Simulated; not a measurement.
A run. Input:

Input:
```yaml
crystal:
  lattice:
    - [3.6515652306, 0.0, 0.0]
    - [-1.8257826153, 3.1623482532, 0.0]
    - [0.0, 0.0, 6.8484767527]
  atoms:
    - { symbol: Hf, position: [0.0, 0.0, 0.0] }
    - { symbol: S, position: [0.6666666667, 0.3333333333, 0.7887242879] }
    - { symbol: S, position: [0.3333333333, 0.6666666667, 0.2112757121] }
kpoints:
  mp_grid: { grid: [9, 9, 4] }
basis: { xc_grid: 2 }
hamiltonian:
  xc: pbe
  pseudopotentials: { paw: { folder: ./paw }, kind: paw }
scf:
  occupations: { method: gaussian, width: 0.01 }
relax:
  f_tol: 0.01
  max_steps: 60
  cell: { stress_tol: 0.008 }
output: { eigenvalues: true }
```

Output (shortened):

```
Pseudopotential: Hf, paw, valence charge 26
Pseudopotential: S, paw, valence charge 6
Functional definition: PBE
Crystal: 3 atoms, lattice volume = 79.083 Å³
Basis set: ecut = 420 eV, 1511 PW (Γ), exchange–correlation on 50×50×96 points (8 copies of the dense FFT grid, shifted against one another)
Bands: 23, of which v1, the nominal top of the filled ones, is band 19 counted from 1 (18 counted from 0)
Symmetry: 12 space group operations
Space group: P-3m1 (ITA 164), of the structure as read, at distance tolerance 4.3e-5 Å
k-points: 43 of 324
SCF 1 converged in 9 iterations: F = -17531.055447 eV  dr2 = 8.26e-8
relax step   1: F+E_penalty+E_count = -17531.05544661 eV  Δ(F+E_penalty+E_count) = +0.000e0 eV  max|allowed force component| = 2.920e-3 eV/Å  Δτ_max = 0.0000 Å  P = +0.000 GPa  Ω = 79.083 Å³  (9 SCF iters, dr2 threshold 1.00e-7 eV, accepted)
Crystal: 3 atoms, lattice volume = 79.137 Å³
SCF 2 converged in 7 iterations: F = -17531.055435 eV  dr2 = 3.42e-11
relax step   2: F+E_penalty+E_count = -17531.05543504 eV  Δ(F+E_penalty+E_count) = +1.157e-5 eV  max|allowed force component| = 5.400e-3 eV/Å  Δτ_max = 0.0014 Å  P = +0.009 GPa  Ω = 79.137 Å³  energy of the carried Pulay correction = -9.157e-6 eV  (7 SCF …
Crystal: 3 atoms, lattice volume = 79.113 Å³
SCF 3 converged in 9 iterations: F = -17531.055444 eV  dr2 = 5.28e-14
relax step   3: F+E_penalty+E_count = -17531.05544362 eV  Δ(F+E_penalty+E_count) = +2.995e-6 eV  max|allowed force component| = 3.793e-5 eV/Å  Δτ_max = 0.0007 Å  P = +0.002 GPa  Ω = 79.113 Å³  energy of the carried Pulay correction = -5.023e-6 eV  (9 SCF iters, accepted)
Crystal: 3 atoms, lattice volume = 79.126 Å³
SCF 4 converged in 8 iterations: F = -17531.055442 eV  dr2 = 9.44e-14
relax step   4: F+E_penalty+E_count = -17531.05544168 eV  Δ(F+E_penalty+E_count) = +1.933e-6 eV  max|allowed force component| = 3.132e-4 eV/Å  Δτ_max = 0.0003 Å  P = +0.002 GPa  Ω = 79.126 Å³  energy of the carried Pulay correction = -7.278e-6 eV  (8 SCF iters, accepted)
Crystal: 3 atoms, lattice volume = 79.224 Å³
SCF 5 converged in 9 iterations: F = -17531.055427 eV  dr2 = 3.05e-13
relax step   5: F+E_penalty+E_count = -17531.05542691 eV  Δ(F+E_penalty+E_count) = +1.477e-5 eV  max|allowed force component| = 1.072e-3 eV/Å  Δτ_max = 0.0018 Å  P = +0.001 GPa  Ω = 79.224 Å³  energy of the carried Pulay correction = -2.366e-5 eV  (9 SCF iters, accepted)
Crystal: 3 atoms, lattice volume = 79.270 Å³
SCF 6 converged in 7 iterations: F = -17531.055420 eV  dr2 = 2.40e-11
relax step   6: F+E_penalty+E_count = -17531.05541977 eV  Δ(F+E_penalty+E_count) = +7.140e-6 eV  max|allowed force component| = 6.749e-4 eV/Å  Δτ_max = 0.0008 Å  P = +0.000 GPa  Ω = 79.270 Å³  energy of the carried Pulay correction = -3.129e-5 eV  (7 SCF …
Crystal: 3 atoms, lattice volume = 79.270 Å³
SCF 7 converged in 7 iterations: F = -17531.055450 eV  dr2 = 3.51e-13
relax step   7: F+E_penalty+E_count = -17531.05545031 eV  Δ(F+E_penalty+E_count) = -3.054e-5 eV  max|allowed force component| = 6.530e-4 eV/Å  Δτ_max = 0.0000 Å  P = +0.001 GPa  Ω = 79.270 Å³  stress off target by 4.85e-3 GPa  SCF on the basis re-selected at …
SCF converged after 7 iterations
Free energy (F): -17531.055450 eV
Harris-Foulkes:  -17531.055450 eV  (|F-HF|=0.00e0)
Internal energy: -17531.055450 eV  (E = F + TS)
E sigma→0 (E₀):  -17531.055450 eV
Fermi energy:    6.694397 eV
--- Per-component energies (eV) ---
  E_band       = -318.350906
  E_kinetic    = 614.929679
  E_local      = -10882.071680  (includes V_loc(G=0)·N_el)
  E_nonlocal   = 129.907860
  E_hartree    = 5158.092909
  E_xc         = -443.439619
  E_vxc        = -418.915474  (∫ρ·V_xc dr)
  E_paw        = -8914.584235  (= ΣΔE_a)
  E_vpaw       = -78.387197  (= ΣTr[D̂ρ^β])
  E_aug_tail   = 0.000081  (compensation charges beyond the density's cutoff)
  E_ewald      = -3193.890445
  E_smearing   =  0.000000  (= −TS)
  E_closure    = 0.000000  (closes the sum)
  Σ components = -17531.055450   (vs F -17531.055450, Δ=0.00e0)
--- Forces (eV/Å), atoms counted from 1 ---
  atom   1  Hf     0.00000000     0.00000000     0.00000000
  atom   2  S      0.00000000     0.00000000    -0.00065298
  atom   3  S      0.00000000     0.00000000     0.00065298
  max |Σ_I F_I| component: 9.25e-18 eV/Å
--- Stress (GPa, compression-positive) ---
       -0.001657       0.000000       0.000000
        0.000000      -0.001657       0.000000
        0.000000       0.000000       0.004853
  P = ⅓ Tr σ = 0.0005 GPa (0.005 kbar)
--- Band table (eV; the first three rows and the last of 43) ---
  k-point 0: bands = ["-55.9313", "-24.5716", "-24.4645", "-24.4645", "-6.7388", "-6.0157", "-5.8659", "-5.8438", "-5.8438", "-5.8381", "-5.8381", "-5.8249", "-5.1367", "1.8982", "3.4498", "3.4498", "5.5831", "6.0576", "6.0576", "8.1265", "8.1265", "8.7671", "11.2694"]
  k-point 1: bands = ["-55.9313", "-24.5716", "-24.4645", "-24.4645", "-6.7222", "-6.0202", "-5.8659", "-5.8438", "-5.8438", "-5.8381", "-5.8381", "-5.8249", "-5.1634", "2.0459", "3.4520", "3.4520", "5.2334", "6.0493", "6.0493", "8.1237", "8.1237", "8.8910", "11.7516"]
  k-point 2: bands = ["-55.9313", "-24.5716", "-24.4645", "-24.4645", "-6.7049", "-6.0251", "-5.8659", "-5.8438", "-5.8438", "-5.8381", "-5.8381", "-5.8248", "-5.1901", "2.2169", "3.4542", "3.4542", "4.8921", "6.0410", "6.0410", "8.1209", "8.1209", "8.9761", "11.7897"]
  k-point 42: bands = ["-55.9247", "-24.5890", "-24.5890", "-24.5320", "-5.9174", "-5.9174", "-5.8552", "-5.8492", "-5.8458", "-5.8458", "-5.8280", "-5.2127", "-5.2127", "2.3899", "2.6597", "2.6597", "4.2546", "4.2773", "4.2773", "8.8606", "9.6029", "9.6029", "12.0967"]
--- Relaxed structure (6 steps of the walk, 5 accepted, 1 SCFs on fresh bases) ---
  F+E_penalty+E_count = -17531.05545031 eV   max|allowed force component| = 6.530e-4 eV/Å   (the final SCF, on the basis selected at the relaxed cell)
  cell:  # Å, volume = 79.2698 Å³
    - [3.652064709862874, 0.0, 0.0]
    - [-1.826032354931437, 3.1627808150058945, 0.0]
    - [0.0, 0.0, 6.862780721699093]
  atoms:
    - { symbol: Hf, position: [0.0, 0.0, 0.0] }
    - { symbol: S, position: [0.6666666666666666, 0.3333333333333333, 0.789239847977843] }
    - { symbol: S, position: [0.3333333333333333, 0.6666666666666666, 0.21076015202215695] }
```

Cost: roughly 70 core-seconds on shared cores.

The cell was relaxed with PBE under the symmetry of its start. The run is not spin-polarised. A crystal of weakly bound layers computed without a dispersion correction: the cell and the soft elastic constants depend strongly on that. Spin–orbit coupling is left out wherever it is not named.

Potentials: the earlier of the program's two PAW sets.

The program is a plane-wave DFT code.
